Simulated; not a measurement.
## MgRh: no result

The cell (2 atoms) is MgRh as a measured crystal structure (space group Pm-3m). Source: COD entry 1539836; it may be a high-temperature, high-pressure or metastable form.

Computed with DFT, PBE, PAW, plane waves, scalar-relativistic.

```yaml
crystal:
  lattice:
    - [3.0992, 0.0, 0.0]
    - [0.0, 3.0992, 0.0]
    - [0.0, 0.0, 3.0992]
  atoms:
    - { symbol: Rh, position: [0.5, 0.5, 0.5] }
    - { symbol: Mg, position: [0.0, 0.0, 0.0] }
hamiltonian:
  xc: pbe
  pseudopotentials: { kind: paw }
basis:
  ecutwfc: 420
kpoints:
  mp_grid: { grid: [8, 8, 8] }
scf:
  occupations: { method: fermi_dirac, width: 0.1 }
  lower_state_search: "off"
  algorithm: density_mixing
  max_iter: 100
  mixing: { algorithm: anderson, ndim: 1, beta: 0.5, preconditioner: none }
output:
  forces: true
  stress: true
```

The starting density is a sum of atomic densities corrected by a trained network, so it is already close to self-consistency.

Command:
```sh
dft run input.yaml --threads 2 --pin off --max-ram 5120MiB --backend cpu --events-out ev --progress --plain --runs-dir out
```

It took 9.9 s on 2 threads of Arm Neoverse V1, on a shared host, peak memory 0.25 GiB.

```
SCF iter   1: F=—  HF=-8327.572473 eV  |F-HF|=—  |Δ(HF+E_count)|=         —  Δρ=3.56e-3  dr2=4.26e-3  ethr=1.77e-3  ⟨swp⟩=4.9  Hψ=2738  notcnv=0
SCF iter   2: F=—  HF=-8327.574330 eV  |F-HF|=—  |Δ(HF+E_count)|=   1.86e-3  Δρ=4.36e-3  dr2=6.56e-3  ethr=1.58e-5  ⟨swp⟩=2.0  Hψ=1109  notcnv=0
SCF iter   3: F=—  HF=-8327.575229 eV  |F-HF|=—  |Δ(HF+E_count)|=   8.99e-4  Δρ=5.45e-3  dr2=1.14e-2  ethr=1.58e-5  ⟨swp⟩=2.0  Hψ=1174  notcnv=0
SCF iter   4: F=—  HF=-8327.576769 eV  |F-HF|=—  |Δ(HF+E_count)|=   1.54e-3  Δρ=7.16e-3  dr2=1.94e-2  ethr=1.58e-5  ⟨swp⟩=2.0  Hψ=1231  notcnv=0
SCF iter   5: F=—  HF=-8327.579406 eV  |F-HF|=—  |Δ(HF+E_count)|=   2.64e-3  Δρ=9.40e-3  dr2=3.36e-2  ethr=1.58e-5  ⟨swp⟩=2.0  Hψ=1370  notcnv=0
SCF iter   6: F=—  HF=-8327.583997 eV  |F-HF|=—  |Δ(HF+E_count)|=   4.59e-3  Δρ=1.23e-2  dr2=5.79e-2  ethr=1.58e-5  ⟨swp⟩=2.1  Hψ=1306  notcnv=0
SCF iter   7: F=—  HF=-8327.591882 eV  |F-HF|=—  |Δ(HF+E_count)|=   7.89e-3  Δρ=1.63e-2  dr2=1.00e-1  ethr=1.58e-5  ⟨swp⟩=2.2  Hψ=1458  notcnv=0  defer=1
SCF iter   8: F=—  HF=-8327.605760 eV  |F-HF|=—  |Δ(HF+E_count)|=   1.39e-2  Δρ=2.14e-2  dr2=1.74e-1  ethr=1.58e-5  ⟨swp⟩=2.8  Hψ=1367  notcnv=0  defer=2
SCF iter   9: F=—  HF=-8327.629998 eV  |F-HF|=—  |Δ(HF+E_count)|=   2.42e-2  Δρ=2.83e-2  dr2=3.05e-1  ethr=1.58e-5  ⟨swp⟩=2.5  Hψ=1494  notcnv=0  defer=2
SCF iter  10: F=—  HF=-8327.673027 eV  |F-HF|=—  |Δ(HF+E_count)|=   4.30e-2  Δρ=3.75e-2  dr2=5.39e-1  ethr=1.58e-5  ⟨swp⟩=3.7  Hψ=1617  notcnv=0  defer=2
[... 80 iterations left out ...]
SCF iter  91: F=—  HF=-8344.592422 eV  |F-HF|=—  |Δ(HF+E_count)|=    3.51e0  Δρ=4.17e-1  dr2=6.45e1  ethr=1.58e-5  ⟨swp⟩=5.4  Hψ=2862  notcnv=0
SCF iter  92: F=—  HF=-8341.081883 eV  |F-HF|=—  |Δ(HF+E_count)|=    3.51e0  Δρ=4.17e-1  dr2=6.45e1  ethr=1.58e-5  ⟨swp⟩=5.4  Hψ=2717  notcnv=0  defer=7
SCF iter  93: F=—  HF=-8344.592346 eV  |F-HF|=—  |Δ(HF+E_count)|=    3.51e0  Δρ=4.17e-1  dr2=6.45e1  ethr=1.58e-5  ⟨swp⟩=5.4  Hψ=2868  notcnv=0
SCF iter  94: F=—  HF=-8341.081855 eV  |F-HF|=—  |Δ(HF+E_count)|=    3.51e0  Δρ=4.17e-1  dr2=6.45e1  ethr=1.58e-5  ⟨swp⟩=5.4  Hψ=2715  notcnv=0  defer=7
SCF iter  95: F=—  HF=-8344.592260 eV  |F-HF|=—  |Δ(HF+E_count)|=    3.51e0  Δρ=4.17e-1  dr2=6.45e1  ethr=1.58e-5  ⟨swp⟩=5.4  Hψ=2852  notcnv=0
SCF iter  96: F=—  HF=-8341.081860 eV  |F-HF|=—  |Δ(HF+E_count)|=    3.51e0  Δρ=4.17e-1  dr2=6.45e1  ethr=1.58e-5  ⟨swp⟩=5.5  Hψ=2735  notcnv=0  defer=7
SCF iter  97: F=—  HF=-8344.592219 eV  |F-HF|=—  |Δ(HF+E_count)|=    3.51e0  Δρ=4.17e-1  dr2=6.45e1  ethr=1.58e-5  ⟨swp⟩=5.3  Hψ=2839  notcnv=0
SCF iter  98: F=—  HF=-8341.081906 eV  |F-HF|=—  |Δ(HF+E_count)|=    3.51e0  Δρ=4.17e-1  dr2=6.45e1  ethr=1.58e-5  ⟨swp⟩=5.5  Hψ=6608  notcnv=0
SCF iter  99: F=—  HF=-8344.594588 eV  |F-HF|=—  |Δ(HF+E_count)|=    3.51e0  Δρ=4.17e-1  dr2=6.45e1  ethr=1.58e-5  ⟨swp⟩=1.2  Hψ=3896  notcnv=0
SCF iter 100: F=—  HF=-8341.081720 eV  |F-HF|=—  |Δ(HF+E_count)|=    3.51e0  Δρ=4.17e-1  dr2=6.45e1  ethr=1.58e-5  ⟨swp⟩=4.2  Hψ=5956  notcnv=0
did not converge after 100 iterations: dr2 = 6.45e1 (threshold 1.00e-7), under the density mixer `anderson` [...]
```

Task: What is the cause, and what cures it?

Result: The run falls into a cycle of 2 steps and the residual stays around 6e+01 eV: the energy estimate swings by 3.5 eV, as each step overshoots and the next one undoes it. The setting at fault is “linear mixing, β 0.5, no preconditioner”: with the default settings (MSR1 mixing, preconditioner none) the same cell converges in 6 iterations, with no gap on the k-mesh. Changes that cure it: mixing history raised to 8 (6 iterations); Kerker preconditioner added (15 iterations); β lowered to 0.125 (29 iterations); a switch to direct minimisation allowed after 20 iterations, with a limit of 100 (25 iterations).
